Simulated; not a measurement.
Response of MnSe to small distortions

```yaml
crystal:
  lattice:
    - [0.00000, 2.72400, 2.72400]
    - [2.72400, 0.00000, 2.72400]
    - [2.72400, 2.72400, 0.00000]
  atoms:
    - { symbol: Mn, position: [0.00000, 0.00000, 0.00000] }
    - { symbol: Se, position: [0.50000, 0.50000, 0.50000] }
```

Atoms are numbered in the order listed.

The conventional cell has a = 5.448 Å, b = 5.448 Å, c = 5.448 Å, α = 90.00°, β = 90.00°, γ = 90.00°. Mn (atom 1) has 6 Se at 2.72 Å as nearest neighbours. Around Se (atom 2) lie 6 Mn at 2.72 Å.

The cell is COD entry 9008676, as deposited and not checked against the literature; nothing was relaxed. It is an old determination, and later ones may differ.

Other magnetic orders may lie lower; this is the state that the run reached.

Method: DFT, PBE, all-electron LAPW, scalar-relativistic.

The runs use a Γ-centred 10×10×10 k mesh, Fermi–Dirac smearing of 0.05 eV, basis error target 0.25 meV/atom, spin-polarised from start moments Mn1 4 μB.

The unchanged cell is at -1.39 GPa.

In a metal, stresses and small energies carry noise from the k mesh.

x, y and z are the Cartesian axes of the cell as listed; fractional coordinates follow a strain, and an engineering shear is twice the off-diagonal strain component.

(1) With this change (z strained by +2 % at fixed volume), what becomes of the energy and stress and moment?

(2) With this change (xy engineering shear strain of +4 %), what becomes of the energy and stress and moment?

(3) With this change (atom 1 (Mn) moved by (0.0000, 0.0000, 0.0800) Å), what becomes of the energy and stress and forces and moment?

(4) What force constant does this one finite step give for Mn1 along its displacement (all its periodic images move with it)?

## Answers

(1) Energy change +2 meV/atom; stress change (xx, yy, zz, yz, xz, xy) 0.72, 0.72, -1.22, 0.00, 0.00, 0.00 GPa, compression positive; moment 4.75 → 4.74 μB.

(2) Energy change +3 meV/atom; stress change (xx, yy, zz, yz, xz, xy) 0.01, 0.01, -0.04, 0.00, 0.00, -1.24 GPa, compression positive; moment 4.75 → 4.74 μB.

(3) Energy change +4 meV/atom; stress change (xx, yy, zz, yz, xz, xy) 0.00, 0.00, 0.59, 0.00, 0.00, 0.00 GPa, compression positive; change of the force on Mn1 (0.000, 0.000, -0.190) eV/Å; moment 4.75 → 4.75 μB.

(4) k = −ΔF·u/|u|² = 2.38 eV/Å², so the force pulls the atom back.

Cost: 4 timed runs behind this (inputs of 2 atoms) took 37 to 91 s of wall time each, on one thread (processor not recorded). The program was a development build.
